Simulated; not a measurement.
An unnamed-code run. Input:

Unnamed-code input:
```yaml
crystal:
  lattice:
    - [3.8698073483, 0.0, 0.0]
    - [-1.9349036742, 3.3513514714, 0.0]
    - [0.0, 0.0, 4.8414562834]
  atoms:
    - { symbol: Te, position: [0.0, 0.0, 0.7232383449] }
    - { symbol: Pd, position: [0.3333333333, 0.6666666667, 0.011046412] }
    - { symbol: Se, position: [0.6666666667, 0.3333333333, 0.2657152431] }
kpoints:
  mp_grid: { grid: [12, 12, 9] }
basis: { xc_grid: 2 }
hamiltonian:
  xc: lda
  pseudopotentials: { kind: paw }
scf:
  occupations: { method: gaussian, width: 0.05 }
relax:
  f_tol: 0.002
  max_steps: 60
  cell: { stress_tol: 0.008 }
output: { eigenvalues: true }
```

Output (shortened):

```
Relaxation: its limit of steps is 60 (relax.max_steps)
Pseudopotentials: kind: paw
Pseudopotential: Te, paw, valence charge 16
Pseudopotential: Pd, paw, valence charge 18
Pseudopotential: Se, paw, valence charge 16
Functional definition: SPW92
Crystal: 3 atoms, lattice volume = 62.789 Å³
Basis set: ecut = 420 eV, 1241 PW (Γ), exchange–correlation on 54×54×72 points (8 copies of the dense FFT grid, shifted against one another)
Bands: 30, of which v1, the nominal top of the filled ones, is band 25 counted from 1 (24 counted from 0)
Symmetry: 6 space group operations
Space group: P3m1 (ITA 156), of the structure as read, at distance tolerance 4.0e-5 Å
k-points: 143 of 1296 (time reversal used)
PAW frozen core: Te, regenerated for the run's functional, and the local potential with it
PAW frozen core: Pd, regenerated for the run's functional, and the local potential with it
PAW frozen core: Se, regenerated for the run's functional, and the local potential with it
Initial wavefunctions: pseudopotential atomic-orbital guess
Eigensolver: davidson
Functional: x = slater, c = lda
all-band conjugate gradients solve this SCF's bands
SCF 1 converged in 8 iterations: F = -19056.154836 eV  dr2 = 1.61e-8
relax step   1: F+E_penalty+E_count = -19056.15483633 eV  Δ(F+E_penalty+E_count) = +0.000e0 eV  max|allowed force component| = 1.076e-2 eV/Å  Δτ_max = 0.0000 Å  P = -0.067 GPa  Ω = 62.789 Å³  (8 SCF iters, dr2 threshold 1.00e-7 eV, accepted)
density extrapolation: transplant  |δρ|_rms = 4.512e-2 e/Å³  SAD shift = 3.620e-2 e/Å³
Crystal: 3 atoms, lattice volume = 62.498 Å³
Basis set: ecut = 420 eV, 1229 PW (Γ), exchange–correlation on 54×54×72 points (8 copies of the dense FFT grid, shifted against one another)
Initial density: handed on by an earlier stage of this run
Initial wavefunctions: those handed on with the density
SCF 2 converged in 6 iterations: F = -19056.154815 eV  dr2 = 2.32e-9
relax step   2: F+E_penalty+E_count = -19056.15481490 eV  Δ(F+E_penalty+E_count) = +2.142e-5 eV  max|allowed force component| = 2.589e-2 eV/Å  Δτ_max = 0.0074 Å  P = +0.144 GPa  Ω = 62.498 Å³  energy of the carried Pulay correction = +7.312e-5 eV  (6 SCF …
density extrapolation: transplant  |δρ|_rms = 4.511e-2 e/Å³  SAD shift = 2.499e-2 e/Å³
Crystal: 3 atoms, lattice volume = 62.695 Å³
SCF 3 converged in 10 iterations: F = -19056.154954 eV  dr2 = 4.71e-13
relax step   3: F+E_penalty+E_count = -19056.15495353 eV  Δ(F+E_penalty+E_count) = -1.172e-4 eV  max|allowed force component| = 1.351e-4 eV/Å  Δτ_max = 0.0022 Å  P = -0.010 GPa  Ω = 62.695 Å³  energy of the carried Pulay correction = +2.356e-5 eV  (10 SCF iters, accepted)
density extrapolation: transplant  |δρ|_rms = 4.511e-2 e/Å³  SAD shift = 1.455e-3 e/Å³
Crystal: 3 atoms, lattice volume = 62.676 Å³
SCF 4 converged in 6 iterations: F = -19056.154964 eV  dr2 = 4.73e-11
relax step   4: F+E_penalty+E_count = -19056.15496432 eV  Δ(F+E_penalty+E_count) = -1.079e-5 eV  max|allowed force component| = 5.898e-4 eV/Å  Δτ_max = 0.0002 Å  P = +0.005 GPa  Ω = 62.676 Å³  energy of the carried Pulay correction = +2.838e-5 eV  (6 SCF …
Crystal: 3 atoms, lattice volume = 62.676 Å³
Initial wavefunctions: pseudopotential atomic-orbital guess (no wavefunctions were taken with the density)
SCF 5 converged in 10 iterations: F = -19056.154936 eV  dr2 = 1.21e-17
relax step   5: F+E_penalty+E_count = -19056.15493631 eV  Δ(F+E_penalty+E_count) = +2.801e-5 eV  max|allowed force component| = 5.989e-4 eV/Å  Δτ_max = 0.0000 Å  P = +0.005 GPa  Ω = 62.676 Å³  stress off target by 5.89e-3 GPa  SCF on the basis re-selected at …
SCF converged after 10 iterations
Stability not checked: this state was not tested for a lower state beside it, because too few of the mixer's solves of this state at the end of the SCF gave a …
Free energy (F): -19056.154936 eV
Harris-Foulkes:  -19056.154936 eV  (|F-HF|=0.00e0)
Internal energy: -19056.152993 eV  (E = F + TS)
E sigma→0 (E₀):  -19056.153965 eV
Entropy (-TS):   -0.001943 eV (-0.648 meV/atom)
Fermi energy:    13.423299 eV
--- Per-component energies (eV) ---
  E_band       = -778.145821
  E_kinetic    = 816.601449
  E_local      = -5581.758488  (includes V_loc(G=0)·N_el)
  E_nonlocal   = -670.403737
  E_hartree    = 2788.398293
  E_xc         = -396.919067
  E_vxc        = -417.030613  (∫ρ·V_xc dr)
  E_paw        = -9960.515598  (= ΣΔE_a)
  E_vpaw       = -502.350447  (= ΣTr[D̂ρ^β])
  E_aug_tail   = -0.000571  (compensation charges beyond the density's cutoff)
  E_ewald      = -6055.132032
  E_core_change = 3.576757  (= ΣΔE_core)
  E_smearing   = -0.001943  (= −TS)
  E_closure    =  0.000000  (closes the sum)
  Σ components = -19056.154936   (vs F -19056.154936, Δ=0.00e0)
--- Forces (eV/Å), atoms counted from 1 ---
  atom   1  Te     0.00000000     0.00000000    -0.00059888
  atom   2  Pd     0.00000000     0.00000000     0.00047594
  atom   3  Se     0.00000000     0.00000000     0.00012293
  max |Σ_I F_I| component: 1.28e-9 eV/Å
--- Stress (GPa, compression-positive) ---
        0.005886       0.000000       0.000000
        0.000000       0.005886       0.000000
        0.000000       0.000000       0.003142
  P = ⅓ Tr σ = 0.0050 GPa (0.050 kbar)
  The stress holds the Pulay correction. Without it, at fixed plane waves, as pw.x and ABINIT print it: P = -0.0352 GPa
  The stress includes an estimate of the error left by incomplete SCF convergence (largest component 0.0000 GPa).
--- Band table (eV; the first three rows and the last of 143) ---
  k-point 0: bands = ["-71.7044", "-37.5248", "-37.5248", "-37.4539", "-34.9528", "-34.9452", "-34.9452", "-34.9182", "-34.9182", "-23.9349", "-23.9331", "-23.9331", "-23.9166", "-23.9166", "-1.4016", "2.3074", "6.9095", "7.9698", "7.9698", "9.9002", …
  k-point 1: bands = ["-71.7044", "-37.5248", "-37.5248", "-37.4539", "-34.9528", "-34.9452", "-34.9452", "-34.9182", "-34.9182", "-23.9349", "-23.9331", "-23.9331", "-23.9166", "-23.9166", "-1.3421", "2.1102", "7.1573", "7.9853", "7.9853", "9.8937", …
  k-point 2: bands = ["-71.7044", "-37.5248", "-37.5248", "-37.4539", "-34.9528", "-34.9452", "-34.9452", "-34.9182", "-34.9182", "-23.9348", "-23.9331", "-23.9331", "-23.9166", "-23.9166", "-1.1695", "1.6373", "7.7733", "8.0253", "8.0253", "9.8784", …
  k-point 142: bands = ["-71.7042", "-37.5285", "-37.5279", "-37.4538", "-34.9528", "-34.9457", "-34.9448", "-34.9185", "-34.9181", "-23.9343", "-23.9338", "-23.9312", "-23.9136", "-23.9130", "0.1424", "1.8602", "7.3003", "7.4771", "8.5904", "9.3005", …
  band table: 30 of 30 bands, residual norms ≤ 1.0e-3 eV
--- Relaxed structure (4 steps of the walk, 3 accepted, 1 SCFs on fresh bases) ---
  F+E_penalty+E_count = -19056.15493631 eV   max|allowed force component| = 5.989e-4 eV/Å   (the final SCF, on the basis selected at the relaxed cell)
to start a new deck from the relaxed geometry:
  cell:  # Å, volume = 62.6760 Å³
    - [3.8712488588833, 2.8878294918540836e-11, -5.395355330084899e-19]
    - [-1.9356244294666594, 3.3525998561500185, 5.395355330061635e-19]
    - [-6.750045832520028e-19, 3.897140778347022e-19, 4.829122134704269]
  atoms:
    - { symbol: Te, position: [0.0, 0.0, 0.7227422715998643] }
    - { symbol: Pd, position: [0.33333333333333337, 0.6666666666666667, 0.011069524289478739] }
    - { symbol: Se, position: [0.6666666666666666, 0.33333333333333337, 0.2661882041106574] }
```

Cost: about 2.6 core-minutes (a rough figure) on shared cores.

The first step of the workflow began from a Materials Project structure, measured or hypothetical; the Crystallography Open Database copy checked does not list it. With Te and Se taken as one species the cell has the higher symmetry P-3m1, so it may be an ordered model of a mixed-site phase. Its standing as an ambient phase is unchecked. The cell was relaxed with LDA under the symmetry of its start; whether a distortion lowers the energy is not shown. The run is not spin-polarised. A crystal of weakly bound layers computed without a dispersion correction: the cell and the soft elastic constants depend strongly on that. Spin–orbit coupling is left out wherever it is not named.

Potentials: the later of the program's two PAW sets.

The unnamed code is a plane-wave DFT program.
